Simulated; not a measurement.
With PBE in a plane-wave PAW code, AlGe2N in the trigonal phase (R3m; Al on 3a, N on 3a, Ge on 3a, Ge on 3a) relaxes to a = 3.623 Å, c = 18.729 Å. Its formation energy from the elements is 0.31 eV/atom, with no fitted shifts.

Electronic character: metallic (no gap).

The start of the workflow was typed in or built on a structure type; neither database checked (COD, Materials Project) lists it. Its standing as an ambient phase is unchecked. Symmetry was held in the PBE relaxation; whether a distortion lowers the energy is not shown. The volume moved by 20 % from the start of the relaxation. Its formation energy is positive at this level, so the cell may be metastable or incomplete. The references are the lowest solids computed at this level, not always the standard phases (solids in place of the gases). Scalar-relativistic: spin–orbit coupling is off unless named, which matters more the heavier the elements.

Potentials: the earlier of the program's two PAW sets.
